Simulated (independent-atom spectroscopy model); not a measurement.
Simulated ion backscattering from a thin film (Rutherford cross sections with L'Ecuyer screening, mean atomic weights, no energy loss or resonances); ideal resolution, and atoms about as light as the ion give no peak. Conditions: 2 MeV ⁴He ions, scattering angle 150°.

**Question.** Which composition gives this spectrum?

| energy (keV) | relative intensity |
| --- | --- |
| 1614 | 24.0 |
| 1875 | 100.0 |

In this model the signal per atom, relative to the largest, is 0.120 for the peak at 1614, 1.00 for the peak at 1875.

A. ThGa₂
B. ThGa
C. Th₃Ga₂
D. ThGa₃

**Answer.** A. Assignments: 1614 Ga, 1875 Th. Intensity over signal per atom gives Ga 24.0/0.120 ≈ 200, Th 100.0/1.00 ≈ 100, in the ratio 2 : 1.
